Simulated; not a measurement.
Consider the following.

FeCo:
```
FeCo
1.0
    2.80025     0.00000     0.00000
    0.00000     2.80025     0.00000
    0.00000     0.00000     2.80025
Fe Co
1 1
Direct
  0.00000   0.00000   0.00000
  0.50000   0.50000   0.50000
```
The run is spin-polarised.

This is the PBEsol-relaxed structure.

Task: All from DFT-PBEsol with PAW potentials, unless another level is named. Estimate the magnetic order.

Result: ferromagnetic.

Space group Pm-3m (CsCl type). The cell was relaxed with PBEsol under the symmetry of its start. Spin order of the final state: ferromagnetic, chosen from 5 collinear starts compared on coarse meshes (ties went to the first, and starts can fall back to one state), not a proven ground state. Textbook magnetic order: ferromagnetic.

Potentials: the earlier of the program's two PAW sets. The files were generated under PBE; for other functionals the program regenerates the frozen cores, and for LDA and PBEsol the local potential too.
